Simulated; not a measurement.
Here is the system:

AlNi3:
```
AlNi3
1.0
    3.56679     0.00000     0.00000
    0.00000     3.56679     0.00000
    0.00000     0.00000     3.56679
Al Ni
1 3
Direct
  0.00000   0.00000   0.00000
  0.00000   0.50000   0.50000
  0.50000   0.00000   0.50000
  0.50000   0.50000   0.00000
```
The run is spin-polarised, in the one order tried: ferromagnetic.

This is the PBE-relaxed structure.

### Question
All from DFT-PBE with PAW potentials, unless another level is named. Give the Bader charges.

### Answer
Al +1.84, Ni -0.61 e.

Space group Pm-3m (Cu3Au type). The PBE relaxation kept the symmetry of its start. Magnetic state: ferromagnetic, the only order run, not a proven ground state.

Potentials: the later of the program's two PAW sets.
